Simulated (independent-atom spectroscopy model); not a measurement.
**Angle-resolved photoemission from 2.8 nm VO₂ on Al₂O₃**

Model calculation of the angle-resolved photoelectron peak ratio of a uniform film on a substrate, with effective attenuation lengths from TPP-2M inelastic mean free paths (nominal band gaps) corrected for elastic scattering by the single-scattering albedo, Dirac-Hartree-Slater cross sections, magic-angle geometry in the dipole approximation. Angles are from the surface normal. Film VO₂ (4.07 g/cm³) on Al₂O₃ (3.95 g/cm³), photon energy 9251.7 eV, peaks V 1s (film) and Al 1s (substrate).

Attenuation lengths: 5.75 nm for the film peak in the film, 10.7 nm for the substrate peak in the film and 12.7 nm in the substrate.

The ratio is R = R∞·[1 − exp(−d/(L_f cos θ))]/exp(−d/(L_s cos θ)), with L_f and L_s the first two lengths and R∞ = 2.422 the ratio of the bulk signals, which holds the third.

```
emission angle (°)  film/substrate ratio
                 0                  1.21
                10                  1.23
                20                  1.29
                30                  1.41
                40                  1.60
                45                  1.75
                50                  1.93
                55                  2.19
```
